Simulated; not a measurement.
**Course of a relaxation: RuRh4**

A trial structure of RuRh4 was built thus: random cell by space group and Wyckoff sites (I-4m2, No. 119). Lengths were set from tabulated atomic sizes, so they are only a guess.

```
CELL_PARAMETERS angstrom
-2.95740 2.95740 2.30750
2.95740 -2.95740 2.30750
2.95740 2.95740 -2.30750
ATOMIC_POSITIONS crystal
Ru 0.25000 0.75000 0.50000
Rh 0.94124 0.19136 0.25012
Rh 0.94124 0.69113 0.74988
Rh 0.80864 0.05876 0.74988
Rh 0.30887 0.05876 0.25012
```

Computed with an electronic-structure code, DFT PBE, scalar-relativistic, plane waves, PAW. Cutoff 420 eV, Gaussian smearing, Γ-centred meshes. Cell and atoms relax first on a coarse mesh and then on a finer one. In between, the cell is made exact in the group found at 0.06 Å. In metals the finer mesh still leaves noise of several meV/atom or more. The steps can't lower the symmetry of their start. Collinear spin is switched on along the way, since trial moments persisted in a coarse test.

Steps on the 6×6×6 mesh (5 atoms, 20 steps). The free energy counts from the last step; some steps are skipped; the plane-wave basis is renewed at times, which shifts energy and pressure.

| step | ΔF (meV/atom) | V (Å³/atom) | P (GPa) | largest force component (eV/Å) |
| --- | --- | --- | --- | --- |
| 1 | 2022.1 | 16.15 | 84.71 | 7.690 |
| 2 | 892.8 | 18.37 | 22.27 | 2.219 |
| 4 | 687.0 | 19.54 | 1.43 | 0.361 |
| 5 | 674.5 | 19.41 | -0.10 | 0.016 |
| 7 | 625.7 | 18.42 | -0.48 | 0.644 |
| 8 | 561.9 | 17.71 | -0.46 | 0.729 |
| 10 | 364.8 | 16.09 | 1.74 | 1.242 |
| 11 | 247.7 | 15.04 | 6.82 | 1.154 |
| 13 | 117.0 | 15.13 | 0.40 | 0.120 |
| 14 | 52.1 | 15.16 | -1.15 | 0.857 |
| 16 | 0.0 | 14.92 | 0.55 | 0.027 |
| 17 | 0.0 | 14.97 | -0.36 | 0.001 |
| 19 | 0.0 | 14.95 | 0.02 | 0.001 |
| 20 | 0.0 | 14.95 | 0.02 | 0.001 |

The relaxed structure, after a last relaxation on the converged mesh:

Space group I4/mmm (No. 139). a = 6.219 Å, b = 6.219 Å, c = 3.890 Å, α = 90.00°, β = 90.00°, γ = 90.00°
| atom | site | symmetry | x | y | z |
| --- | --- | --- | --- | --- | --- |
| Ru | 2b | 4/mmm | 0.0000 | 0.0000 | 0.5000 |
| Rh | 8i | m2m. | 0.2044 | 0.5000 | 0.5000 |

The symmetry goes from I-4m2 (No. 119) to I4/mmm (No. 139). The volume per atom shrinks by 6.8 %, from 16.1 to 15.0 Å³. The shortest distance goes from 2.05 Å (Ru–Rh) to 2.54 Å (Rh–Rh). The energy falls by about 2.0 eV/atom (the start's value is from the coarse mesh). The end is written in a standard setting, so origin, axes and order of atoms can differ from the start's. Ru is surrounded by 8 Rh at 2.68 Å; Rh is surrounded by 7 Rh at 2.54–2.65 Å and 2 Ru at 2.68 Å.

For RuRh4, the volume per atom is 15.04 Å³ and the density is 11.32 g/cm³. The formation energy is +0.41 eV/atom. The gap on the 12×12×12 mesh of the 5-atom cell is 0 eV (a metal). The net moment per atom is 0.42 μB and the moment by site is Ru 1.2; Rh 0.2 (×4) μB.

Energies over the elements count from the elements' standard structures at the same level, with no fitted energy shifts.

The last run used collinear spin and Gaussian smearing of 0.10 eV. Another magnetic order may lie lower. A structure relaxed within its symmetry needn't be a true minimum. In all, the 4 runs took 3 min on 4 threads of Arm Neoverse V2, on a shared host. Site moments count only spheres around the atoms; the net moment includes the space between them.
